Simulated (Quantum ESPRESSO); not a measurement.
Electric field gradients in SnH8(NCl3)2

```yaml
crystal:
  lattice:
    - [0.00000, 5.06842, 5.06842]
    - [5.06842, 0.00000, 5.06842]
    - [5.06842, 5.06842, 0.00000]
  atoms:
    - { symbol: Sn, position: [0.00000, 0.00000, 0.00000] }
    - { symbol: H, position: [0.80832, 0.80832, 0.57504] }
    - { symbol: H, position: [0.19168, 0.19168, 0.42496] }
    - { symbol: H, position: [0.19168, 0.42496, 0.19168] }
    - { symbol: H, position: [0.80832, 0.57504, 0.80832] }
    - { symbol: H, position: [0.80832, 0.80832, 0.80832] }
    - { symbol: H, position: [0.19168, 0.19168, 0.19168] }
    - { symbol: H, position: [0.42496, 0.19168, 0.19168] }
    - { symbol: H, position: [0.57504, 0.80832, 0.80832] }
    - { symbol: N, position: [0.75000, 0.75000, 0.75000] }
    - { symbol: N, position: [0.25000, 0.25000, 0.25000] }
    - { symbol: Cl, position: [0.75929, 0.75929, 0.24071] }
    - { symbol: Cl, position: [0.24071, 0.24071, 0.75929] }
    - { symbol: Cl, position: [0.24071, 0.75929, 0.75929] }
    - { symbol: Cl, position: [0.75929, 0.24071, 0.24071] }
    - { symbol: Cl, position: [0.75929, 0.24071, 0.75929] }
    - { symbol: Cl, position: [0.24071, 0.75929, 0.24071] }
```
Geometry: a computed entry of the Materials Project; it was not checked against measured cells. It is SnH8(NCl3)2 in Fm-3m; whether this form has been observed was not checked. Stability against distortions was not tested. Forces on the atoms reach 0.21 eV/Å at this level.

Computed: field gradients by a PBE PAW density (pw.x of a modified build of Quantum ESPRESSO, JTH datasets) with the all-electron reconstruction of Petrilli and co-workers, 30 Ha, k-mesh 4×4×4 through Γ.

| site | site symmetry | Vzz (a.u.) | η_Q | ∣C_Q∣ (MHz) |
|---|---|---|---|---|
| Sn (atom 1) | m-3m | 0 | – | – |
| H (atoms 2, 3, 4, 5, 6, 7, …) | 3m | 0.328 | 0.00 | 0.22 (²H) |
| N (atoms 10, 11) | -43m | 0 | – | 0 (¹⁴N) |
| Cl (atoms 12, 13, 14, 15, 16, 17) | 4mm | 1.612 | 0.00 | 30.9 (³⁵Cl) |

Quadrupole moments taken as inputs (sizes, barn, from the tables of PySCF and pymatgen): ²H 0.00286, ¹⁴N 0.0204, ³⁵Cl 0.0817.

Principal values are ordered |Vxx| ≤ |Vyy| ≤ |Vzz|, η = (Vxx − Vyy)/Vzz, and C_Q = eQVzz/h is given by its size. Cores are frozen. Against all-electron runs on small test molecules, this scheme's |Vzz| missed by −3 to +1 % on H, −3 to −9 % on Cl. Static lattice: thermal averaging is not included.
